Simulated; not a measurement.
**Is this MnGe₂ stable against decomposition?**

Level of theory: DFT PBE, scalar-relativistic, plane waves, PAW. Settings: cutoff 420 eV, Γ-centred meshes spaced at most about 0.3 Å⁻¹, and about 0.25 Å⁻¹ or finer for metals (2π included), Gaussian smearing. Spin is collinear.

Energies over the elements count from the elements' standard structures at the same level, with no fitted energy shifts.

Temperature and zero-point effects are left out. The magnetic state reached may not be the lowest.

The competitors are the elements and 3 reference phases of this chemical system (from databases or known types: Mn3Ge, MnGe, MnGe2), relaxed at the same level; other known phases may be missing.

The candidate was reached from: random cell.

```cif
data_structure
_symmetry_space_group_name_H-M 'R-3m:H'
_symmetry_Int_Tables_number 166
_cell_length_a 3.8736
_cell_length_b 3.8736
_cell_length_c 11.4821
_cell_angle_alpha 90.000
_cell_angle_beta 90.000
_cell_angle_gamma 120.000
_cell_volume 149.20
loop_
_atom_site_label
_atom_site_type_symbol
_atom_site_symmetry_multiplicity
_atom_site_Wyckoff_symbol
_atom_site_fract_x
_atom_site_fract_y
_atom_site_fract_z
_atom_site_occupancy
Mn1 Mn 3 a 0.00000 0.00000 0.00000 1
Ge1 Ge 6 c 0.00000 0.00000 0.76963 1
```

**Question.** Is it stable, and against what?

**Answer.** Not stable. Its formation energy is 0.117 eV/atom. The lowest competing mixture at this composition is this:

| phase | space group | source | share of atoms | ΔE_f (eV/atom) |
| --- | --- | --- | --- | --- |
| Ge | - | element | 0.3333 | -0.0032 |
| MnGe | P2_13 (No. 198) | Materials Project | 0.6667 | -0.099 |

The lowest database cell of Ge (-0.0032) lies slightly below the reference, hence the non-zero entry.

The mixture lies at -0.067 eV/atom, and the candidate lies 184 meV/atom above it. The candidate matches no cell in the subsets of the Crystallography Open Database and the Materials Project at hand. It is metastable at best. Whether it is a true minimum wasn't tested by phonons. It carries parallel moments up to 2.2 μB.
